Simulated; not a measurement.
SiSn:
```
SiSn
1.0
    3.44391     0.00000     0.00000
    0.00000     3.44391     0.00000
    0.00000     0.00000     3.44391
Sn Si
1 1
Direct
  0.00000   0.00000   0.00000
  0.50000   0.50000   0.50000
```

Relaxed with PBEsol.

Decompose the optical modes at the zone centre into irreducible representations, and say which are infrared and Raman allowed.

Point group m-3m: Γ_opt = T1u. Infrared: T1u. Raman: none.

Assign frequencies (DFPT, the unnamed program at the PBEsol level (PAW)).

T1u 152 cm⁻¹.

Space group Pm-3m (CsCl type). A made-up cell: these elements were put on the sites of a structure type; neither database checked (COD, Materials Project) lists it. Whether it is the stable phase at ambient conditions was not checked. Symmetry was held in the PBEsol relaxation. At this level the phase is mechanically unstable. As this level gives no gap, phonon frequencies hold no LO–TO term and depend on the k-mesh and smearing (Fermi–Dirac, 0.1 eV here). Scalar-relativistic: spin–orbit coupling is off unless named, which matters more the heavier the elements.

Potentials: the earlier of the program's two PAW sets. The files were generated under PBE; for other functionals the program regenerates the frozen cores, and for LDA and PBEsol the local potential too.
